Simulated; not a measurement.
**InGaAs₂: Tl on the Ga sites**

Method: DFT r2SCAN, scalar-relativistic, plane waves, PAW. (500 eV cutoff, 6×6×6 k-mesh, Gaussian smearing of 0.10 eV, no spin polarisation)

Reference structure (relaxed):

```
In Ga As
1.0
     0.00000   -7.21119    0.00000
     6.24507   -3.60559    0.00000
     0.00000   -2.40373    6.82671
In Ga As
3 3 6
Cartesian
  4.1634 -4.8075 5.9621
  2.0817 -8.4131 5.9621
  0.0000 -4.8075 5.9621
  4.1634 -7.2112 2.5564
  2.0817 -3.6056 2.5564
  6.2451 -10.8168 2.5564
  4.1634 -7.2112 0.1091
  2.0817 -3.6056 0.1091
  0.0000 -7.2112 0.1091
  4.1634 -4.8075 3.3191
  2.0817 -8.4131 3.3191
  6.2451 -8.4131 3.3191
```

Tl takes some of the 3 Ga sites (atoms counted from 1 in the order above); cell and atoms are relaxed within the symmetry of each ordered start. The mixing energy is per mixed site over the two end members in this structure and cell, which needn't be the stable phases, so a gain doesn't show that the mixture is stable. These are small ordered cells, not random alloys. Gaps are generalised Kohn–Sham gaps over the whole zone.

Spin-orbit coupling is left out, which matters for the bands and energies of heavy elements.

End members: InGaAs2 at 25.62 Å³/atom and TlInAs2 at 29.59 Å³/atom.

Problem. Do Ga and Tl mix with a gain or a cost in energy here?

Solution. With a gain in all cells computed: -19.7 meV/site at x = 0.333 (sites 6), -19.8 meV/site at x = 0.667 (sites 4 6).

Problem. How well does Vegard's rule hold for the volume?

Solution. The excess over the straight line is -0.49 % at x = 0.333, -0.43 % at x = 0.667.

Cost: 4 runs of about 35 core-minutes in all, on AMD EPYC 9R45 (Zen 5) (shared hosts).